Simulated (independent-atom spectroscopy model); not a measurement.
SrAl₉Ni₂: electron backscattering and penetration

Material: SrAl₉Ni₂, density 3.422 g/cm³ (from a DFT-relaxed cell). Monte Carlo simulation with 6000 electron tracks, free-atom Dirac elastic cross sections and the Joy-Luo stopping power; no straggling, secondaries or channelling.

Beam tilt 45° from the normal.

| beam (keV) | backscatter coefficient | mean exit energy / beam energy | depth holding 99 % of tracks (nm) | median deposition depth (nm) | radius holding 90 % of exits (nm) |
| --- | --- | --- | --- | --- | --- |
| 2 | 0.34 | 0.68 | 60 | 16 | 36 |
| 10 | 0.34 | 0.70 | 770 | 220 | 510 |
| 25 | 0.35 | 0.71 | 3600 | 1100 | 2400 |

Run: 0.93 s of CPU time on 1 thread of Intel(R) Xeon(R) Processor @ 2.60GHz (shared host), peak memory 0.87 GiB.
